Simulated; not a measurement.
An elastic tensor (GPa, Voigt order, standard axes) from PBEsol in a plane-wave PAW code:

```
 107  45.2  45.2   0.0   0.0   0.0
45.2   107  45.2   0.0   0.0   0.0
45.2  45.2   107   0.0   0.0   0.0
 0.0   0.0   0.0  40.6   0.0   0.0
 0.0   0.0   0.0   0.0  40.6   0.0
 0.0   0.0   0.0   0.0   0.0  40.6
```

### Question
Which of these materials gives this?
A. Si, Fd-3m (Si on 8a, Si on 32e, Si on 96g)
B. MnSi, P2_13 (Mn on 4a, Si on 4a)
C. LiIn, Fd-3m (In on 8a, Li on 8b)
D. TiPt3, Cu3Au type

### Answer
A, Si, Fd-3m (Si on 8a, Si on 32e, Si on 96g)

The workflow started from a Materials Project entry (that database holds measured and hypothetical structures alike). Its sites differ from those of the usual phase in this space group: another stacking or structure type. Symmetry was held in the PBEsol relaxation; its stability against distortions is not shown here.

Potentials: the later of the program's two PAW sets.
